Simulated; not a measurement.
Input:

FeBiO3:
```yaml
crystal:
  lattice:
    - [3.86521, 0.00000, 0.00000]
    - [0.00000, 3.86521, 0.00000]
    - [0.00000, 0.00000, 3.86521]
  atoms:
    - { symbol: Fe, position: [0.50000, 0.50000, 0.50000], spin: 2.8 }
    - { symbol: O, position: [0.50000, 0.50000, 0.00000], spin: 0.1 }
    - { symbol: O, position: [0.00000, 0.50000, 0.50000], spin: 0.1 }
    - { symbol: O, position: [0.50000, 0.00000, 0.50000], spin: 0.1 }
    - { symbol: Bi, position: [0.00000, 0.00000, 0.00000] }
```

This is the PBE-relaxed structure.

**Question.** All from the unnamed program at the PBE level (PAW), unless another level is named. Estimate the Hill bulk and shear moduli.

**Answer.** 149 and 52.1 GPa.

**Question.** And the elastic constants (relaxed ions, GPa)?

**Answer.** C11 = 208, C12 = 119, C44 = 57.9.

Space group Pm-3m (cubic perovskite). The workflow started from an entry of the Crystallography Open Database (COD); the relaxed space group is not among those it files for this formula. It is not the phase usual at ambient conditions (space group No. 161). The cell was relaxed with PBE under the symmetry of its start; whether a distortion lowers the energy is not shown. The final state is ferromagnetic, chosen from 4 collinear starts compared on coarse meshes (ties went to the first, and starts can fall back to one state), not a proven ground state. No Hubbard U is applied. The compound may be a true metal, but semilocal functionals without U, or a wrong spin order, can also close a gap. As this level gives no gap, shear constants depend on the k-mesh and smearing (Fermi–Dirac, 0.1 eV here). On the denser mesh and wider smearing of the elastic run this cell carries a stress of 0.9 GPa. Scalar-relativistic: spin–orbit coupling is off unless named, which matters more the heavier the elements.

Potentials: the later of the program's two PAW sets.
